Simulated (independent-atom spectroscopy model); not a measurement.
Model calculation of the refractive index n = 1 − δ + i β from Henke atomic scattering factors, independent atoms; the tables cover 30 eV to 30 keV.

The intended calculation: CeAlAu, density 9.003 g/cm³, photon energy 1486.7 eV.

Q: This was typed. What does the program do?

```yaml
formula: CeAlAu
density: -9.003   # g/cm3
photon_energy: 1486.7   # eV
```

A: It refuses the input: density must be positive. The density has a minus sign. The sound input gives δ = 5.215e-04 and β = 1.970e-04.
